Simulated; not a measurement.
VCl₂O:
```
CELL_PARAMETERS angstrom
     -1.73317     1.78632     5.97757
      1.73317    -1.78632     5.97757
      1.73317     1.78632    -5.97757
ATOMIC_POSITIONS crystal
  V  0.50000 0.00000 0.50000
  Cl 0.63749 0.63749 0.00000
  Cl 0.36251 0.36251 0.00000
  O  0.00000 0.00000 0.00000
```
The run started spin-polarised and ended ferromagnetic.

Relaxed with r²SCAN+D4. Special points in fractions of this cell's reciprocal vectors: Γ (0.000, 0.000, 0.000); X (0.500, 0.500, -0.500); F2 (0.271, 0.729, -0.271); Σ0 (-0.271, 0.271, 0.271); Y0 (0.272, -0.272, 0.272); U0 (0.728, 0.272, -0.272); R (0.000, 0.500, 0.000); W (0.250, 0.250, 0.250); S (0.500, 0.000, 0.000); T (0.000, 0.000, 0.500).

**Question.** List the band energies nearest the valence-band maximum at these points for r²SCAN+D4 in a plane-wave PAW code.

**Answer.** In eV from the valence-band maximum; about four levels below and three above (degenerate sets whole), none deeper than 8.9 eV; points with the same levels are listed once.

```csv
k,below,above
Γ ↑,-1.12 -1.04 -0.86 -0.83,0.33 0.99 2.52
X ↑,-1.80 -1.19 -1.13 -0.76,0.33 1.10 2.82
F2 ↑,-1.58 -1.35 -1.07 -0.30,0.19 0.95 2.53
Y0 ↑,-2.33 -1.96 -1.17 -0.67,2.87 2.92 3.07
R ↑,-1.67 -1.34 -1.08 -0.33,0.17 0.97 2.52
W ↑,-2.87 -2.44 -1.36 -0.28,2.84 2.93 3.19
S ↑,-1.94 -1.84 -1.44 -0.66,2.92 2.96 3.05
T ↑,-2.86 -2.40 -1.38 -0.28,2.84 2.93 3.20
Γ ↓,-1.91 -1.19 -1.18 -0.93,1.29 1.78 1.94
X ↓,-2.18 -1.65 -1.36 -1.20,1.29 1.86 1.87
F2 ↓,-1.87 -1.73 -1.56 -1.10,1.10 1.69 2.76
Y0 ↓,-2.88 -2.31 -1.94 -1.21,2.11 3.24 3.56
R ↓,-1.88 -1.87 -1.55 -1.11,1.09 1.71 2.77
W ↓,-3.14 -2.81 -2.46 -1.42,3.03 3.40 3.54
S ↓,-3.17 -1.93 -1.82 -1.46,2.12 3.22 3.61
T ↓,-3.15 -2.80 -2.42 -1.44,3.03 3.41 3.54
```

Space group Immm. The workflow started from a Materials Project entry (that database holds measured and hypothetical structures alike); the Crystallography Open Database copy checked does not list it. Whether it is the stable phase at ambient conditions was not checked. The r²SCAN+D4 relaxation kept the symmetry of its start; its stability against distortions is not shown here. Magnetic state: ferromagnetic, chosen from 3 collinear starts compared on coarse meshes (ties went to the first, and starts can fall back to one state), not a proven ground state. Other orbital occupations within this spin state were not tried. No Hubbard U is applied.

Potentials: the later of the program's two PAW sets.
